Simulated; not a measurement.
Energy ranking of LaSc₂F structures

Level of theory: DFT PBE, scalar-relativistic, plane waves, PAW. Settings: cutoff 420 eV, Γ-centred meshes spaced at most about 0.3 Å⁻¹, and about 0.25 Å⁻¹ or finer for metals (2π included), Gaussian smearing. Cells run with spin keep no moment; the others have no spin polarisation.

The zero of energy is the elements' standard structures at the same level (F₂ as a molecule); no fitted shifts are applied.

Temperature and zero-point effects are left out. The comparison covers the computed candidates alone.

Invented guesses were relaxed alike, and ends that match in structure were merged. ΔE counts from the first row. Coordination counts La or Sc atoms around F (for each partner element, those within 1.25 times its shortest distance or 1.15 times the sum of covalent radii, where it is the nearest in units of that sum or under 1.3; the shortest distance is added where it is long for a bond). The ends were matched against large subsets of the Crystallography Open Database and the Materials Project, so a missing match doesn't prove that a structure is unreported.

```
#          reached from  type and space group  atoms  Å³/atom    coordination  ΔE (meV/atom)  gap on mesh (eV)  in databases
1           random cell      I4/mmm (No. 139)      4     22.3             F 6              0              0.00      no match
2  TaInSe2 type (P-6m2)       P-6m2 (No. 187)      4     25.5             F 2            130              0.00      no match
3           random cell      P6/mmm (No. 191)      4     30.1             F 2            655              0.00      no match
4           random cell      P4/mmm (No. 123)      4     24.6             F 2            777              0.00      no match
5           random cell      I4/mmm (No. 139)      4     25.2             F 2            856              0.00      no match
6  LiNdS2 type (P4/mmm)      P4/mmm (No. 123)      4     23.8  F 6 from 2.9 Å           1083              0.00      no match
```

The lowest: Space group I4/mmm (No. 139), tetragonal, a = 3.844 Å, c = 12.077 Å. Around La lie 4 F at 2.72 Å, 10 Sc at 3.56–3.74 Å and 4 La at 3.84 Å; around Sc lie 1 F at 2.30 Å, 4 Sc at 3.08 Å and 5 La at 3.56–3.74 Å; around F lie 2 Sc at 2.30 Å and 4 La at 2.72 Å. Its energy over the elements is −1.17 eV/atom. It lies below the elements, which doesn't yet make it stable against other compounds or structures. An observed structure of this formula, if there is one, may be missing.

```xyz
4
Lattice="-1.9221 1.9221 6.0386 1.9221 -1.9221 6.0386 1.9221 1.9221 -6.0386" Properties=species:S:1:pos:R:3 pbc="T T T"
La    0.0000    0.0000    0.0000
Sc    0.0000    0.0000    8.3343
Sc    0.0000    0.0000    3.7430
F     0.0000    0.0000    6.0386
```

The second: Space group P-6m2 (No. 187), hexagonal, a = 3.469 Å, c = 9.787 Å. La is surrounded by 6 La at 3.47 Å and 6 Sc at 3.50 Å; Sc has 1 F at 2.03 Å, 6 Sc at 3.47 Å and 3 La at 3.50 Å; F is surrounded by 2 Sc at 2.03 Å. Counting La or Sc atoms around F, the first has F 6 and the second has F 2. Cells relaxed within their symmetry can be saddle points. Some candidate types were left out of the draw beforehand, so a known form may be missing.
